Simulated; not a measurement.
The relaxed structure here is a generated cell of WS2: the first start was made by a random draw of sites in a space group, and the end was not matched to a known phase here, so it may be hypothetical. Known forms of WS2 include space group No. 194.

One stationary structure of WS$_{2}$. These are r2SCAN (plane waves to 500 eV, PAW, scalar-relativistic) values and carry that method's errors.

```cif
data_S2W
_chemical_formula_sum 'S2 W1'
_space_group_name_H-M_alt 'P 1'
_space_group_IT_number 1
_cell_length_a 4.23206
_cell_length_b 4.23206
_cell_length_c 4.23206
_cell_angle_alpha 134.672
_cell_angle_beta 116.033
_cell_angle_gamma 81.840
loop_
_space_group_symop_operation_xyz
  'x, y, z'
loop_
_atom_site_label
_atom_site_type_symbol
_atom_site_fract_x
_atom_site_fract_y
_atom_site_fract_z
_atom_site_occupancy
S1 S 0.29115 0.79115 0.50000 1
S2 S 0.70885 0.20885 0.50000 1
W1 W 0.00000 0.00000 0.00000 1
```

Problem. Find the space group and the Wyckoff positions (tolerance 0.01 Å).

Solution. Space group Immm (No. 71); a = 3.2614 Å, b = 4.4832 Å, c = 6.3957 Å, α = β = γ = 90.00°

| atom | site | symmetry | x | y | z |
|---|---|---|---|---|---|
| S | 4j | mm2 | 0.0000 | 0.5000 | 0.2088 |
| W | 2a | mmm | 0.0000 | 0.0000 | 0.0000 |

Problem. Give the shortest distances between elements (the closest pairs, up to four, under 3.6 Å).

Solution. S–W 2.48 Å; S–S 2.67 Å; W–W 3.26 Å.

```yaml
volume_per_atom: 15.59 Å³
band_gap: no gap (metallic)
Density of states at the Fermi level: about 0.30 states/eV/atom (0.05 eV Fermi–Dirac broadening, 18×18×18 k-mesh)
```

No spin polarisation in the result.

The run could not lose the symmetry of its start, so the end can be a saddle point.
